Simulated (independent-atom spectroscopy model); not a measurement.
Simulated for a thin foil from relativistic binary-encounter-Bethe cross sections with tabulated yields, Coster-Kronig feeding and branching; no absorption or detector response. Only a fixed set of main lines is modelled (Kα, Kβ; from Sc Lℓ, Lη, Lα, Lβ1-4,6,15, Lγ1-3; from Gd Mα and Mβ, which are rough), and Siegbahn partners within 80 eV are merged at their weighted mean. Lines under 0.5 % are left out. Conditions: 300 keV beam, spectrum up to 10 keV.

Question: Every element of the compound shows at least one peak. Which elements are present, and in what ratio?

```csv
energy (keV),relative intensity
0.525,90.9
1.773,100.0
1.834,31.6
7.387,2.9
8.391,62.0
8.724,0.75
9.525,4.2
9.612,0.69
9.672,28.0
9.819,5.3
9.960,11.0
```

In this model the signal per atom, relative to the largest, is 0.303 for the peak at 0.525, 1.00 for the peak at 1.773.

Answer: WO₃. Assignments: 0.525 O Kα1,2, 1.773 W Mα1,2, 1.834 W Mβ, 7.387 W Lℓ, 8.391 W Lα1,2, 8.724 W Lη, 9.525 W Lβ4, 9.612 W Lβ6, 9.672 W Lβ1, 9.819 W Lβ3, 9.960 W Lβ2,15. Intensity over signal per atom gives O 90.9/0.303 ≈ 300, W 100.0/1.00 ≈ 100, in the ratio 3 : 1.
